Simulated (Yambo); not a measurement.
BSE-type run in Yambo on a free-standing SnF4 monolayer (symmetry P4/mmm, slab cell 16.8 Å high), at zero momentum.

Quantum ESPRESSO step (PBE, PseudoDojo standard norm-conserving files, scalar-relativistic):
```
&CONTROL
  calculation = 'nscf'
  pseudo_dir = './pseudo'
  outdir = './out'
/
&SYSTEM
  ibrav = 0
  nat = 5
  ntyp = 2
  ecutwfc = 84.0
  ecutrho = 336.0
  occupations = 'fixed'
  force_symmorphic = .true.
  nbnd = 77
  assume_isolated = '2D'
/
&ELECTRONS
  conv_thr = 5e-09
  diago_full_acc = .true.
  diago_thr_init = 1e-08
/
ATOMIC_SPECIES
F 18.9984 F.upf
Sn 118.7100 Sn.upf
CELL_PARAMETERS angstrom
  4.119069698000   0.000000000000   0.000000000000
  0.000000000000   4.119069698000   0.000000000000
  0.000000000000   0.000000000000  16.800000000000
ATOMIC_POSITIONS crystal
F   0.000000000000   0.000000000000   0.111753051100
F   0.500000000000   0.000000000000   0.000000000000
F   0.000000000000   0.500000000000   0.000000000000
F   0.000000000000   0.000000000000  -0.111753051100
Sn   0.000000000000   0.000000000000   0.000000000000
K_POINTS automatic
12 12 1 0 0 0
```

Yambo input:
```
rim_cut
optics
bse
bss
dipoles
RandQpts= 1000000
RandGvec= 2 Ry
CUTGeo= "slab z"
FFTGvecs= 30 Ry
BSKmod= "HARTREE"
BSEmod= "resonant"
BSSmod= "hs"
BSENGexx= 10 Ry
% KfnQP_E
 5.214 | 1.0 | 1.0 |
%
% BSEQptR
 1 | 1 |
%
% BSEBands
 10 | 25 |
%
% BEnRange
 0.0 | 17.7 | eV
%
% BDmRange
 0.1 | 0.1 | eV
%
BEnSteps= 354
% BLongDir
 1.0 | 0.0 | 0.0 |
%
BSHayTrs= -0.02
BSSNEig= 24
WRbsWF
```

From the report:

The dimension is k points × valence × conduction bands = 144 × 12 × 4 = 6912.
```
  [SLEPC] Approach                          : Krylov-Schur
  [SLEPC] Number of requested eigenvalues   :  24
  [SLEPC] Number of eigenvalues        [NEV]:  24
   [K] Dimension                                    :   6912
   [K] Bands                                        :  10  25
   [K] Exchange res                                 : yes
   [K] Correlation res                              : no
   [K] W interaction is bare                        : no
   [K] RL vectors exchange                          :  1029
```
Lowest eigenvalues (eV; in brackets the number of states within 2 meV): 9.59 (2), 9.64 (2), 9.65 (4), 9.66 (2), 9.67 (2), 9.71 (2). They depend on the mesh, which isn't converged, and on the G0W0 scissor.

Bands and orbitals come from the standard potentials; the scissor and the G0W0 gaps come from a run at the same geometry on the stringent ones, which hold whole semicore shells in the valence.

Spin-orbit coupling is not included.

Geometry relaxed with PBEsol.

This is a model layer cut from the bulk structure; whether it is stable on its own was not checked.
